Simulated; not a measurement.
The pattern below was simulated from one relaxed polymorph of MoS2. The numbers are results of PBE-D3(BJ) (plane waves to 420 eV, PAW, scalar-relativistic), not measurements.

Simulated powder pattern, Cu Kα, λ = 1.54184 Å (kinematic, ideal powder, no thermal factors, no anomalous dispersion; the 22 strongest lines at most, above 1 %, up to 2θ = 90°):

| 2θ (°) | d (Å) | I/Imax (%) |
|---|---|---|
| 13.32 | 6.646 | 100 |
| 26.83 | 3.323 | 1.6 |
| 32.84 | 2.728 | 23 |
| 35.58 | 2.523 | 44 |
| 40.73 | 2.215 | 3.6 |
| 42.90 | 2.108 | 56 |
| 53.27 | 1.720 | 17 |
| 55.29 | 1.662 | 5.4 |
| 58.62 | 1.575 | 14 |
| 60.41 | 1.532 | 11 |
| 65.60 | 1.423 | 1.1 |
| 65.82 | 1.419 | 5.6 |
| 68.84 | 1.364 | 2.5 |
| 70.49 | 1.336 | 5.7 |
| 70.90 | 1.329 | 1.6 |
| 73.83 | 1.284 | 3.6 |
| 75.33 | 1.262 | 10 |
| 80.36 | 1.195 | 3.4 |
| 83.18 | 1.161 | 4.7 |
| 84.83 | 1.143 | 9.6 |

**Question.** Which polymorph is it?
A) P6₃/mmc (No. 194), hP6; a = b = 3.156 Å, c = 12.118 Å, α = β = 90.00°, γ = 120.00°
B) P-6m2 (No. 187), hP3; a = 3.1495 Å, b = 3.1495 Å, c = 6.6462 Å, α = 90.00°, β = 90.00°, γ = 120.00°
C) R3m, hexagonal axes (No. 160), hR3; a = b = 3.1530 Å, c = 17.9905 Å, α = β = 90.00°, γ = 120.00°

**Answer.** B, P-6m2 (No. 187), hP3; a = 3.1495 Å, b = 3.1495 Å, c = 6.6462 Å, α = 90.00°, β = 90.00°, γ = 120.00°. Strongest lines: 13.32° (0001), 32.84° (1 0 -1 0), 35.58° (1 0 -1 1), 42.90° (1 0 -1 2). It lies 32 meV/atom above R3m, hR3, the lowest among the structures calculated here (within the accuracy of the meshes, others tie with it).

Each run could gain symmetry but not lose that of its start, so entries can be saddle points. All three choices are generated stackings of the same trigonal-prismatic layer. C has the stacking of the known 3R-MoS2. A shares the space group of 2H-MoS2 but not its stacking: in A the Mo atoms of neighbouring layers lie above each other, in 2H-MoS2 Mo lies above S. B, with each layer straight above the last, is a hypothetical stacking.

No spin polarisation in the result.
